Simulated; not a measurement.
CaCl₂ in space group Pnnm (No. 58; Ca on 2a, Cl on 4g), PBE in a plane-wave PAW code. The conduction-band minimum lies at Γ, with 1 equivalent valley. Second derivatives d²E/dk² of the lowest band at one valley (eV·Å²), along Cartesian directions:

```
direction  d²E/dk²
---------  -------
[100]        6.428
[010]        6.440
[001]        11.04
[110]        6.426
[101]        8.735
[011]        8.740
```

Question: Find the principal effective masses, the density-of-states mass and the conductivity mass.

Answer: Off-diagonal terms follow from H_xy = H[110] − (H_xx + H_yy)/2, and m*/mₑ = 7.620 eV·Å² over each eigenvalue: 0.69, 1.2, 1.2. One valley's DOS mass (m₁m₂m₃)^(1/3) = 0.99, conductivity mass 3/(Σ 1/mᵢ) = 0.96 mₑ.

Question: What effective density of states Nc follows at 300 K for parabolic valleys?

Answer: Nc = 2.509e19 × 1 × (0.99)^(3/2) ≈ 2.5e19 cm⁻³.

The first step of the workflow began from a Materials Project structure, measured or hypothetical; the Crystallography Open Database files this formula in space group No. 58, but the cells were not matched. Its standing as an ambient phase is unchecked. The cell was relaxed with PBE under the symmetry of its start; whether a distortion lowers the energy is not shown.

Potentials: the later of the program's two PAW sets.

Edges and masses are those of Kohn–Sham bands, whose gap is no quasiparticle gap.
